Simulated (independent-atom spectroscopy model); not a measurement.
**X-ray reflectivity of CaF₂ / Al / GaAs**

Model calculation of the specular X-ray reflectivity by Parratt recursion with Névot-Croce roughness and Henke factors; no beam divergence or background; θ is the grazing angle of incidence, not 2θ. Photon energy 8047.8 eV; layers from the top.

| layer | density (g/cm³) | thickness (nm) | roughness of its top (nm) |
| --- | --- | --- | --- |
| CaF₂ | 2.75 | 28.9 | 0.32 |
| Al | 2.52 | 8.56 | 0.79 |
| GaAs | 5.32 | substrate | 0.65 |

| θ (°) | log₁₀ R |
| --- | --- |
| 0.08 | -0.01 |
| 0.11 | -0.02 |
| 0.14 | -0.02 |
| 0.17 | -0.03 |
| 0.2 | -0.05 |
| 0.23 | -0.10 |
| 0.26 | -0.64 |
| 0.29 | -0.34 |
| 0.32 | -0.64 |
| 0.35 | -1.04 |
| 0.38 | -3.48 |
| 0.41 | -1.52 |
| 0.44 | -1.66 |
| 0.47 | -2.98 |
| 0.5 | -2.27 |
| 0.53 | -2.05 |
| 0.56 | -2.63 |
| 0.59 | -3.20 |
| 0.62 | -2.43 |
| 0.65 | -2.56 |
| 0.68 | -3.63 |
| 0.71 | -3.07 |
| 0.74 | -2.70 |
| 0.77 | -2.99 |
| 0.8 | -4.37 |
| 0.83 | -3.23 |
| 0.86 | -3.01 |
| 0.89 | -3.42 |
| 0.92 | -4.33 |
| 0.95 | -3.44 |
| 0.98 | -3.35 |
| 1.01 | -3.87 |
| 1.04 | -4.21 |
| 1.07 | -3.61 |
| 1.1 | -3.66 |
| 1.13 | -4.31 |
| 1.16 | -4.22 |
| 1.19 | -3.77 |
| 1.22 | -3.90 |
| 1.25 | -4.64 |
| 1.28 | -4.34 |
| 1.31 | -3.97 |
| 1.34 | -4.14 |
| 1.37 | -4.82 |
| 1.4 | -4.48 |
| 1.43 | -4.20 |
| 1.46 | -4.41 |
| 1.49 | -4.94 |
| 1.52 | -4.59 |
| 1.55 | -4.41 |
| 1.58 | -4.67 |
| 1.61 | -5.07 |
| 1.64 | -4.69 |
| 1.67 | -4.59 |
| 1.7 | -4.90 |
| 1.73 | -5.19 |
| 1.76 | -4.83 |
| 1.79 | -4.77 |
| 1.82 | -5.08 |
| 1.85 | -5.30 |

The reflectivity stays below one half from 0.26° on. Away from its ends the grid shows 14 minima deeper than 0.02 in log₁₀ R, and log₁₀ R is -5.3 at 1.85°. Above the critical angle this step would barely resolve the fastest fringes.
